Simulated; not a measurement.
With plane-wave PAW PBEsol, AlCrB in the orthorhombic phase (Cmcm; Al on 4c, B on 4c, Cr on 4c) relaxes to a = 2.967 Å, b = 13.831 Å, c = 2.946 Å. Against the elements it lies at -0.41 eV/atom, with no fitted shifts.

Electronic character: metallic (no gap). The magnetic state found is non-magnetic (starting moments vanished).

The start of the workflow was typed in or built on a structure type; neither database checked (COD, Materials Project) lists it. Its standing as an ambient phase is unchecked. Symmetry was held in the PBEsol relaxation; whether a distortion lowers the energy is not shown. The workflow began spin-polarised and lost its moments. The references are the lowest solids computed at this level, not always the standard phases.

Potentials: the earlier of the program's two PAW sets. The files were generated under PBE; for other functionals the program regenerates the frozen cores, and for LDA and PBEsol the local potential too.
